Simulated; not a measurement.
# Vacancy on the Th site of ThGa2

Method: PBEsol, scalar-relativistic; no spin polarisation; PAW, 420 eV, 4×4×4 k-mesh, Gaussian smearing of 0.05 eV; PAW files: the program's generated set soft_2.

The chain of runs began from a cell as deposited in COD, expanded in volume.

One Th atom is removed from a 2×1×2 supercell (24 sites) at the volume of the relaxed crystal; the cell stays neutral and its atoms are relaxed. The perfect supercell:

```yaml
crystal:
  lattice:
    - [-4.21235, 4.21235, 14.58855]
    - [2.10617, -2.10617, 7.29427]
    - [4.21235, 4.21235, -14.58855]
  atoms:
    - { symbol: Th, position: [0.00000, 0.00000, 0.00000] }
    - { symbol: Th, position: [0.37500, 0.25000, 0.25000] }
    - { symbol: Ga, position: [0.20839, 0.41678, 0.00000] }
    - { symbol: Ga, position: [0.08339, 0.66678, 0.25000] }
    - { symbol: Ga, position: [0.16661, 0.83322, 0.25000] }
    - { symbol: Ga, position: [0.29161, 0.58322, 0.00000] }
    - { symbol: Th, position: [0.00000, 0.00000, 0.50000] }
    - { symbol: Th, position: [0.37500, 0.25000, 0.75000] }
    - { symbol: Ga, position: [0.20839, 0.41678, 0.50000] }
    - { symbol: Ga, position: [0.08339, 0.66678, 0.75000] }
    - { symbol: Ga, position: [0.16661, 0.83322, 0.75000] }
    - { symbol: Ga, position: [0.29161, 0.58322, 0.50000] }
    - { symbol: Th, position: [0.50000, 0.00000, 0.00000] }
    - { symbol: Th, position: [0.87500, 0.25000, 0.25000] }
    - { symbol: Ga, position: [0.70839, 0.41678, 0.00000] }
    - { symbol: Ga, position: [0.58339, 0.66678, 0.25000] }
    - { symbol: Ga, position: [0.66661, 0.83322, 0.25000] }
    - { symbol: Ga, position: [0.79161, 0.58322, 0.00000] }
    - { symbol: Th, position: [0.50000, 0.00000, 0.50000] }
    - { symbol: Th, position: [0.87500, 0.25000, 0.75000] }
    - { symbol: Ga, position: [0.70839, 0.41678, 0.50000] }
    - { symbol: Ga, position: [0.58339, 0.66678, 0.75000] }
    - { symbol: Ga, position: [0.66661, 0.83322, 0.75000] }
    - { symbol: Ga, position: [0.79161, 0.58322, 0.50000] }
```

Problem. What does it cost to form the vacancy, with the atom put into elemental Th in its standard state?

Solution. 4.36 eV. So small a cell and so coarse a mesh can leave errors of tenths of an eV, and no corrections are included. The vacancy's nearest images are 7.9 Å away.

The relaxed cell with the vacancy (pressure -0.1 GPa against 0.0 GPa without it; gap zero (metallic) against zero (metallic)):

```xyz
23
Lattice="-4.2123 4.2123 14.5885 2.1062 -2.1062 7.2943 4.2123 4.2123 -14.5885" Properties=species:S:1:pos:R:3 pbc="T T T"
Th    0.0034   -0.0026    0.0179
Th   -0.0227    2.0835    3.6471
Ga   -0.0129   -0.0315    6.0895
Ga    2.1467    0.0045    2.4411
Ga    2.1042    0.0088    4.8749
Ga   -0.0315   -0.0129    8.4990
Th    2.1249    4.2345   -3.6206
Ga    2.1191    2.0851   -1.2061
Ga    4.1877    2.1068   -4.8618
Ga    4.2130    2.0815   -2.4325
Ga    2.1088    2.0967    1.2176
Th   -2.1088    2.1095    7.2764
Th   -2.1246    4.1939   10.9414
Ga   -2.0935    2.1491   13.3789
Ga    0.0088    2.1042    9.7136
Ga    0.0045    2.1467   12.1475
Ga   -2.0633    2.1188   15.7982
Th    0.0030    4.2154    0.0000
Th    0.0222    6.3373    3.6206
Ga   -0.0095    4.2150    6.0767
Ga    2.0820    4.2090    2.4284
Ga    2.1029    4.1881    4.8659
Ga   -0.0211    4.2253    8.5004
```

A hop into the vacancy was tried too, but its band gave no sound barrier (unconverged, held by symmetry or too near the vacancy's images), so it is left out.

Spin–orbit coupling, which matters for such heavy elements, is left out. The k-mesh is coarse, so small energy differences aren't converged.

Time and hardware: 3 timed runs behind this (inputs of 23 to 24 atoms; 1 unconverged or failed) lasted 28 s to 32 min of wall time each, on 8 threads of Arm Neoverse V1. Of these: PBEsol single point (24 atoms), 28 s; PBEsol relaxation (23 atoms), 4.6 min. Launch command: `dft run input.yaml --threads 8 --pin off --max-ram 12288MiB --backend cpu --events-out ev --progress --plain --runs-dir out`. Each time covers all that its run computed. The hosts were shared, and the program was a development build.
